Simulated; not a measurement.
RhPb (CsCl type), relaxed with PBEsol (plane waves, PAW): a = b = c = 3.323 Å, α = β = γ = 90.00°.

ΔH_f (eV/atom): 0.12
B₀ by P(V) fit (GPa): 136

Task: The same phase is relaxed and computed with r²SCAN in the same code. What are the cell and these values now?

Result: a = b = c = 3.3462 Å, α = β = γ = 90.00°.

ΔH_f (eV/atom): 0.09
B₀ by P(V) fit (GPa): 128

Constructed cells (a structure type filled with these elements, in neither database checked): RhPb, CsCl type. All cells were relaxed under the symmetry of their starts (and spin orders); stability against distortions was not tested throughout. Rows with no word on spin ran without spin polarisation. Spin–orbit coupling is left out wherever it is not named.

Potentials: the earlier of the program's two PAW sets. The files were generated under PBE; for other functionals the program regenerates the frozen cores, and for LDA and PBEsol the local potential too.

The program is a plane-wave DFT code.

Formation energies count from the lowest solids of the elements computed at the same level, not from gases.
